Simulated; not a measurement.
Input, command and steps of a relaxation.

```yaml
crystal:
  lattice:
    - [4.093874563, 0.0, 0.0]
    - [0.0, 4.093874563, 0.0]
    - [0.0, 0.0, 7.2047087677]
  atoms:
    - { symbol: "Y", position: [0.5, 0.0, 0.2055] }
    - { symbol: "Y", position: [0.0, 0.5, 0.7945] }
    - { symbol: Sn, position: [0.5, 0.0, 0.6485] }
    - { symbol: Sn, position: [0.0, 0.5, 0.3515] }
    - { symbol: Rh, position: [0.0, 0.0, 0.0] }
    - { symbol: Rh, position: [0.5, 0.5, 0.0] }
basis:
  ecutwfc: 420
kpoints:
  mp_grid: { grid: [4, 4, 4] }
hamiltonian:
  xc: pbe
scf:
  occupations: { method: gaussian, width: 0.1 }
  lower_state_search: "off"
output:
  forces: true
  stress: true
  eigenvalues: true
relax:
  adjacent_minimum: "off"
  f_tol: 0.04
  max_steps: 70
  cell: { stress_tol: 0.4 }
```

```bash
dft run input.yaml --threads 1 --pin off --max-ram 2560MiB --backend cpu --events-out ev --progress --plain --runs-dir out
```

Computed with DFT PBE, scalar-relativistic, plane waves, PAW.

Of 10 frames 10 are shown, positions in Å and forces in eV/Å; the SCF threshold varies from step to step. Steps run on the plane waves of an earlier cell, with a Pulay correction in the pressure. The basis is chosen afresh for the last frame, the zero of the energies, and at times for earlier ones too; energy and pressure can step there, also at an unchanged geometry. Where two frames share a geometry here, they differ by under 2 meV/atom and 0.3 GPa.

```xyz
6
Lattice="4.0939 0.0000 0.0000 0.0000 4.0939 0.0000 0.0000 0.0000 7.2047" Properties=species:S:1:pos:R:3:forces:R:3 pbc="T T T" step=1 free_energy_over_end_meV_per_atom=752.89 pressure_GPa=22.92
Y     2.0469    0.0000    1.4806    0.0000    0.0000    3.6614
Y     0.0000    2.0469    5.7241    0.0000    0.0000   -3.6614
Sn    2.0469    0.0000    4.6723    0.0000    0.0000    0.1815
Sn    0.0000    2.0469    2.5325    0.0000    0.0000   -0.1815
Rh    0.0000    0.0000    0.0000    0.0000    0.0000    0.0000
Rh    2.0469    2.0469    0.0000    0.0000    0.0000    0.0000
6
Lattice="4.2933 0.0000 0.0000 0.0000 4.2933 0.0000 0.0000 0.0000 7.3294" Properties=species:S:1:pos:R:3:forces:R:3 pbc="T T T" step=2 free_energy_over_end_meV_per_atom=436.31 pressure_GPa=4.13
Y     2.1467    0.0000    1.6520    0.0000    0.0000    0.7167
Y     0.0000    2.1467    5.6774    0.0000    0.0000   -0.7167
Sn    2.1467    0.0000    4.7821    0.0000    0.0000    1.1546
Sn    0.0000    2.1467    2.5473    0.0000    0.0000   -1.1546
Rh    0.0000    0.0000    0.0000    0.0000    0.0000    0.0000
Rh    2.1467    2.1467    0.0000    0.0000    0.0000    0.0000
6
Lattice="4.4512 0.0000 0.0000 0.0000 4.4512 0.0000 0.0000 0.0000 7.1193" Properties=species:S:1:pos:R:3:forces:R:3 pbc="T T T" step=3 free_energy_over_end_meV_per_atom=291.98 pressure_GPa=-0.63
Y     2.2256    0.0000    1.6528    0.0000    0.0000    0.6020
Y     0.0000    2.2256    5.4665    0.0000    0.0000   -0.6020
Sn    2.2256    0.0000    4.8380    0.0000    0.0000    1.4524
Sn    0.0000    2.2256    2.2813    0.0000    0.0000   -1.4524
Rh    0.0000    0.0000    0.0000    0.0000    0.0000    0.0000
Rh    2.2256    2.2256    0.0000    0.0000    0.0000    0.0000
6
Lattice="4.4998 0.0000 0.0000 0.0000 4.4998 0.0000 0.0000 0.0000 6.9421" Properties=species:S:1:pos:R:3:forces:R:3 pbc="T T T" step=4 free_energy_over_end_meV_per_atom=175.93 pressure_GPa=-0.94
Y     2.2499    0.0000    1.6810    0.0000    0.0000    0.7595
Y     0.0000    2.2499    5.2611    0.0000    0.0000   -0.7595
Sn    2.2499    0.0000    4.9052    0.0000    0.0000    1.2914
Sn    0.0000    2.2499    2.0369    0.0000    0.0000   -1.2914
Rh    0.0000    0.0000    0.0000    0.0000    0.0000    0.0000
Rh    2.2499    2.2499    0.0000    0.0000    0.0000    0.0000
6
Lattice="4.5047 0.0000 0.0000 0.0000 4.5047 0.0000 0.0000 0.0000 6.8299" Properties=species:S:1:pos:R:3:forces:R:3 pbc="T T T" step=5 free_energy_over_end_meV_per_atom=76.51 pressure_GPa=-0.04
Y     2.2524    0.0000    1.7516    0.0000    0.0000    0.8320
Y     0.0000    2.2524    5.0783    0.0000    0.0000   -0.8320
Sn    2.2524    0.0000    5.0108    0.0000    0.0000    0.8067
Sn    0.0000    2.2524    1.8191    0.0000    0.0000   -0.8067
Rh    0.0000    0.0000    0.0000    0.0000    0.0000    0.0000
Rh    2.2524    2.2524    0.0000    0.0000    0.0000    0.0000
6
Lattice="4.4356 0.0000 0.0000 0.0000 4.4356 0.0000 0.0000 0.0000 7.0792" Properties=species:S:1:pos:R:3:forces:R:3 pbc="T T T" step=6 free_energy_over_end_meV_per_atom=17.89 pressure_GPa=-0.59
Y     2.2178    0.0000    1.9506    0.0000    0.0000    0.5251
Y     0.0000    2.2178    5.1287    0.0000    0.0000   -0.5251
Sn    2.2178    0.0000    5.3902    0.0000    0.0000    0.1042
Sn    0.0000    2.2178    1.6890    0.0000    0.0000   -0.1042
Rh    0.0000    0.0000    0.0000    0.0000    0.0000    0.0000
Rh    2.2178    2.2178    0.0000    0.0000    0.0000    0.0000
6
Lattice="4.4215 0.0000 0.0000 0.0000 4.4215 0.0000 0.0000 0.0000 6.9619" Properties=species:S:1:pos:R:3:forces:R:3 pbc="T T T" step=7 free_energy_over_end_meV_per_atom=2.98 pressure_GPa=0.44
Y     2.2108    0.0000    2.0496    0.0000    0.0000    0.1869
Y     0.0000    2.2108    4.9123    0.0000    0.0000   -0.1869
Sn    2.2108    0.0000    5.3704    0.0000    0.0000   -0.2833
Sn    0.0000    2.2108    1.5915    0.0000    0.0000    0.2833
Rh    0.0000    0.0000    0.0000    0.0000    0.0000    0.0000
Rh    2.2108    2.2108    0.0000    0.0000    0.0000    0.0000
6
Lattice="4.4210 0.0000 0.0000 0.0000 4.4210 0.0000 0.0000 0.0000 6.9496" Properties=species:S:1:pos:R:3:forces:R:3 pbc="T T T" step=8 free_energy_over_end_meV_per_atom=1.90 pressure_GPa=-0.46
Y     2.2105    0.0000    2.0787    0.0000    0.0000   -0.1280
Y     0.0000    2.2105    4.8710    0.0000    0.0000    0.1280
Sn    2.2105    0.0000    5.3257    0.0000    0.0000    0.1593
Sn    0.0000    2.2105    1.6240    0.0000    0.0000   -0.1593
Rh    0.0000    0.0000    0.0000    0.0000    0.0000    0.0000
Rh    2.2105    2.2105    0.0000    0.0000    0.0000    0.0000
6
Lattice="4.4138 0.0000 0.0000 0.0000 4.4138 0.0000 0.0000 0.0000 6.9665" Properties=species:S:1:pos:R:3:forces:R:3 pbc="T T T" step=9 free_energy_over_end_meV_per_atom=1.27 pressure_GPa=0.00
Y     2.2069    0.0000    2.0709    0.0000    0.0000    0.0054
Y     0.0000    2.2069    4.8955    0.0000    0.0000   -0.0054
Sn    2.2069    0.0000    5.3505    0.0000    0.0000    0.0018
Sn    0.0000    2.2069    1.6160    0.0000    0.0000   -0.0018
Rh    0.0000    0.0000    0.0000    0.0000    0.0000    0.0000
Rh    2.2069    2.2069    0.0000    0.0000    0.0000    0.0000
6
Lattice="4.4138 0.0000 0.0000 0.0000 4.4138 0.0000 0.0000 0.0000 6.9665" Properties=species:S:1:pos:R:3:forces:R:3 pbc="T T T" step=10 free_energy_over_end_meV_per_atom=0.00 pressure_GPa=0.05
Y     2.2069    0.0000    2.0709    0.0000    0.0000    0.0054
Y     0.0000    2.2069    4.8955    0.0000    0.0000   -0.0054
Sn    2.2069    0.0000    5.3505    0.0000    0.0000    0.0049
Sn    0.0000    2.2069    1.6160    0.0000    0.0000   -0.0049
Rh    0.0000    0.0000    0.0000    0.0000    0.0000    0.0000
Rh    2.2069    2.2069    0.0000    0.0000    0.0000    0.0000
```

The start puts this composition into another compound's structure type, which needn't suit it. At the end the space group is P4/nmm (tolerance 0.05 Å).

The run took 87 s on 1 thread of Arm Neoverse V1 (shared host), peak memory 0.45 GiB.

The k mesh is coarse.